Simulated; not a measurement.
BaTiNOF:
```xyz
5
Lattice="3.9767 0.0000 0.0000 0.0000 4.0234 0.0000 0.0000 0.0000 4.1124" Properties=species:S:1:pos:R:3 pbc="T T T"
Ba     1.9883     2.0117     2.0562
Ti     0.0000     0.0000     0.0000
N      1.9883     0.0000     0.0000
F      0.0000     0.0000     2.0562
O      0.0000     2.0117     0.0000
```

Relaxed with PBEsol. Special points in fractions of this cell's reciprocal vectors: Γ (0.000, 0.000, 0.000); X (0.500, 0.000, 0.000); S (0.500, 0.500, 0.000); Y (0.000, 0.500, 0.000); Z (0.000, 0.000, 0.500); U (0.500, 0.000, 0.500); R (0.500, 0.500, 0.500); T (0.000, 0.500, 0.500).

Problem. List the band energies nearest the valence-band maximum at these points for PBEsol in a plane-wave PAW code.

Solution. In eV from the valence-band maximum; about four levels below and three above (degenerate sets whole), none deeper than 8.9 eV; points with the same levels are listed once.

| k | below | above |
|---|---|---|
| Γ | -2.82 -0.54 -0.02 0.00 | 0.10 0.30 0.60 |
| X | -3.24 -3.15 -2.15 -1.91 | 0.27 1.91 3.17 |
| S | -4.51 -3.90 -3.13 -0.15 | 1.92 2.01 3.01 |
| Y | -3.31 -1.68 -1.63 -0.58 | 0.46 1.90 2.10 |
| Z | -3.69 -2.10 -0.74 -0.09 | 0.75 1.05 1.25 |
| U | -2.79 -2.74 -2.36 -2.07 | 0.98 2.78 3.10 |
| R | -3.56 -3.09 -1.41 -0.01 | 2.22 3.27 3.52 |
| T | -3.60 -0.74 -0.54 -0.27 | 1.18 2.09 2.37 |

Space group Pmmm. The start of the workflow was typed in or built on a structure type; neither database checked (COD, Materials Project) lists it. Whether it is the stable phase at ambient conditions was not checked. Symmetry was held in the PBEsol relaxation. At this level the phase is dynamically unstable (imaginary phonons). The workflow began spin-polarised and lost its moments. Spin–orbit coupling is left out wherever it is not named.

Potentials: the earlier of the program's two PAW sets. The files were generated under PBE; for other functionals the program regenerates the frozen cores, and for LDA and PBEsol the local potential too.
